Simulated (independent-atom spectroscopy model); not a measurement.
Ion backscattering of Na₃FeO₃

Material: Na₃FeO₃, density 3.054 g/cm³ (from a DFT-relaxed cell). Calculated for a thin film: kinematic factor at the mean atomic weight, Rutherford cross section in the laboratory frame with L'Ecuyer screening, area = atoms × cross section. Energy loss, isotope splitting and nuclear resonances are left out, resolution is ideal, and atoms about as light as the ion give no peak.

Input settings:

```yaml
task: "rbs"
elements: ["Na", "Fe", "O"]
counts: [3, 1, 3]
density: 3.054   # g/cm^3
ion: "He"
ion_energy: 1.0   # MeV
scattering_angle: 170   # deg
```

Conditions: 1 MeV ⁴He ions, scattering angle 170°.

```
energy (keV)  assignment  relative intensity  kinematic factor  cross section (b/sr)
         362           O                25.4            0.3625                 0.296
         497          Na                51.3            0.4974                 0.598
         752          Fe               100.0            0.7520                  3.49
```
